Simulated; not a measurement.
HfC, in the lowest among the structures calculated here: Fm-3m (No. 225), cF8, rock salt type; a = b = c = 4.641 Å, α = β = γ = 90.00°; C 4a (0.000, 0.000, 0.000); Hf 4b (0.500, 0.500, 0.500). All values below come from r2SCAN (plane waves to 500 eV, PAW, scalar-relativistic). Element references, the lowest calculated here: Hf (P6₃/mmc), C (R-3m).

Total energies (eV/atom, σ → 0; comparable only within this code, potentials and settings):

```csv
phase,E (eV/atom)
HfC (Fm-3m),-7993.450
Hf (P6₃/mmc),-15733.063
C (R-3m),-251.669
```

### Question
What is the formation energy of this Fm-3m form of HfC from the elements?

### Answer
E_f = -7993.450 − [1 × (-15733.063) + 1 × (-251.669)] / 2 = -1.08 eV/atom (-2.2 eV per formula unit).

Static energies, no anion corrections, no zero-point energy. Values are rounded to 0.01 eV/atom. Spin-orbit coupling is missing from these energies, which matters for elements this heavy. The compounds carry no spin polarisation.
